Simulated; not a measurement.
TiPbO$_{3}$ (P4mm), relaxed with r²SCAN (plane waves, PAW): a = b = 3.8421 Å, c = 4.4858 Å, α = β = γ = 90.00°.

| Quantity | Result |
|---|---|
| gap (eV) | 2.15 |
| ΔH_f (eV/atom) | -2.52 |

Problem. The same phase is relaxed and computed with PBE in the same code. What are the cell and these values now?

Solution. a = b = 3.839 Å, c = 4.780 Å, α = β = γ = 90.00°.

- gap (eV) = 1.97
- ΔH_f (eV/atom) = -2.30

Relaxed far from the usual cell of the phase: TiPbO3, P4mm (Ti on 1b, Pb on 1a, O on 1b, O on 2c) with r²SCAN; TiPbO3, P4mm (Ti on 1b, Pb on 1a, O on 1b, O on 2c) with PBE. All cells were relaxed under the symmetry of their starts (and spin orders); stability against distortions was not tested throughout. Rows with no word on spin ran without spin polarisation. Scalar-relativistic: spin–orbit coupling is off unless named, which matters more the heavier the elements.

Potentials: the later of the program's two PAW sets.

The program is a plane-wave DFT code.

Formation energies count from the lowest solids of the elements computed at the same level, not from gases.
